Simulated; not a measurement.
## What a change of settings does to a run on YSb

The cell is COD entry 1537612, as deposited and not checked against the literature; nothing was relaxed. It differs from other determinations. The listed cell was then made from it by scaling, straining or moving an atom.

First run: DFT, r2SCAN, all-electron LAPW, scalar-relativistic.

Command: `dft run input.yaml --threads 1 --pin off --max-ram 2048MiB --backend cpu --events-out ev --progress --plain --runs-dir out` The run took 21 s on 1 thread of Arm Neoverse V1, with other jobs on the host, peak memory 0.45 GiB.

```yaml
crystal:
  lattice:
    - [0.0, 3.053170548, 3.053170548]
    - [3.053170548, 0.0, 3.053170548]
    - [3.053170548, 3.053170548, 0.0]
  atoms:
    - { symbol: "Y", position: [0.5, 0.5, 0.5] }
    - { symbol: Sb, position: [0.0, 0.0, 0.0] }
kpoints:
  mp_grid: { grid: [11, 11, 11] }
scf:
  occupations: { method: fermi_dirac, width: 0.03 }
hamiltonian:
  xc: r2scan
  pseudopotentials: { kind: all_electron, lapw: { basis_error: 0.001 } }
output:
  forces: true
  stress: true
  eigenvalues: true
```

Result: converged; pressure 3.54 GPa; no gap on the k mesh; 9 SCF iterations.

Spin–orbit coupling is left out, though it moves levels of the heavy atoms by tenths of an eV or more.

The input is then changed:

```diff
@@ -5,6 +5,6 @@
     - [3.053170548, 3.053170548, 0.0]
   atoms:
-    - { symbol: "Y", position: [0.5, 0.5, 0.5] }
-    - { symbol: Sb, position: [0.0, 0.0, 0.0] }
+    - { symbol: "Y", position: [0.5, 0.5, 0.5], spin: 0.2 }
+    - { symbol: Sb, position: [0.0, 0.0, 0.0], spin: 0.2 }
 kpoints:
   mp_grid: { grid: [11, 11, 11] }
@@ -14,7 +14,12 @@
   xc: r2scan
   pseudopotentials: { kind: all_electron, lapw: { basis_error: 0.001 } }
+  hubbard: { sites: [{ species: "Y", l: d, u_eff: 8.0 }], double_counting: fll }
 output:
   forces: true
   stress: true
   eigenvalues: true
+basis:
+  xc_grid: 1
+magnetization:
+  spin_polarized: true
```

(1) Predict the outcome of the changed run.

## Answers

(1) It converged; pressure 15.48 GPa; moment 0.00 μB; 17 SCF iterations.
